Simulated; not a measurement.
A starting guess for B$_{2}$CO:

```xyz
8
Lattice="-1.8600 1.8600 3.6800 1.8600 -1.8600 3.6800 1.8600 1.8600 -3.6800" Properties=species:S:1:pos:R:3 pbc="T T T"
C      0.0000     0.0000     0.0000
C      0.0000     1.8600     1.8400
O      0.0000     0.0000     3.6800
O      1.8600     0.0000     1.8400
B      0.9300     0.9300     0.9200
B      0.9300     0.9300     4.6000
B     -0.9300     0.9300     2.7600
B      0.9300    -0.9300     2.7600
```

Question: What pressure and largest force component does PBE in a plane-wave PAW code find here?

Answer: 2.0 GPa and 2.20 eV/Å.

Question: Cell and atoms are relaxed under the start's symmetry. What changes?

Answer: The volume grows by 2.2 % and the energy changes by -46 meV/atom; space group I-42d. Structure at the end of this first relaxation, on a 9×9×9 k-mesh:
```xyz
8
Lattice="-1.8623 1.8623 3.7509 1.8623 -1.8623 3.7509 1.8623 1.8623 -3.7509" Properties=species:S:1:pos:R:3 pbc="T T T"
C      0.0000     0.0000     0.0000
C      0.0000     1.8623     1.8754
O      0.0000     0.0000     3.7509
O      1.8623     0.0000     1.8754
B      0.8519     0.9311     0.9377
B      1.0104     0.9311     4.6886
B     -0.9311     1.0104     2.8132
B      0.9311    -1.0104     2.8132
```

The start of the workflow was typed in or built on a structure type; neither database checked (COD, Materials Project) lists it. Its standing as an ambient phase is unchecked. The PBE relaxation kept the symmetry of its start; its stability against distortions is not shown here.

Potentials: the earlier of the program's two PAW sets.
